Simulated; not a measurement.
MoPd (CsCl type), relaxed and computed with several functionals (plane waves, PAW).

```
functional  a (Å)  ΔH_f (eV/atom)  B₀ by P(V) fit (GPa)
----------  -----  --------------  --------------------
r²SCAN      3.140            0.54                   229
PBEsol      3.120            0.46                   239
PBE         3.159            0.46                   212
```

Typed or built starts, not in the databases checked: MoPd, CsCl type. Unstable at this level: MoPd, CsCl type with r²SCAN; MoPd, CsCl type with PBEsol. All cells were relaxed under the symmetry of their starts (and spin orders); stability against distortions was not tested throughout. Rows with no word on spin ran without spin polarisation. Spin–orbit coupling is left out wherever it is not named.

Potentials: the earlier of the program's two PAW sets. The files were generated under PBE; for other functionals the program regenerates the frozen cores, and for LDA and PBEsol the local potential too.

The program is a plane-wave DFT code.

Formation energies count from the lowest solids of the elements computed at the same level, not from gases.
